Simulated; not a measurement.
## Is this In5O stable against decomposition?

All numbers below come from DFT PBE, scalar-relativistic, plane waves, PAW. All cells share a 420 eV cutoff and Γ-centred k meshes spaced at most about 0.3 Å⁻¹ (about 0.25 or finer for metals, 2π included). No spin polarisation.

Formation energies are uncorrected and refer to the elements' standard structures at the same level (O₂ as a molecule).

All energies are static (0 K, no zero-point motion).

The competitors are the elements and 4 reference phases of this chemical system (from databases or known types: In2O, In2O3, InO, InO2), relaxed at the same level; other known phases may be missing.

The candidate was reached from: random cell.

```xyz
6
Lattice="3.3985 1.9621 3.6330 -3.3985 1.9621 3.6330 0.0000 -3.9243 3.6330" Properties=species:S:1:pos:R:3 pbc="T T T"
In    1.6993   -0.9811    3.6330
In    0.0000    1.9621    3.6330
In   -1.6993   -0.9811    3.6330
In    0.0000    0.0000    9.5020
In    0.0000    0.0000    1.3971
O     0.0000    0.0000    5.4496
```

The lowest competing mixture at this composition:

| phase | space group | source | share of atoms | ΔE_f (eV/atom) |
| --- | --- | --- | --- | --- |
| In | - | element | 0.7222 | -0.0017 |
| In2O3 | Ia-3 (No. 206) | Materials Project | 0.2778 | -1.556 |

The lowest database cell of In (-0.0017) lies slightly below the reference, hence the non-zero entry.

Task: What are the hull's energy here, the candidate's formation energy and its margin?

Result: The hull lies at -0.433 eV/atom, the weighted sum of the last column. The candidate has -0.081 eV/atom, which is 0.35 eV/atom above it. The candidate matches no cell in the subsets of the Crystallography Open Database and the Materials Project at hand. A phase this far over the hull is unlikely to be made.
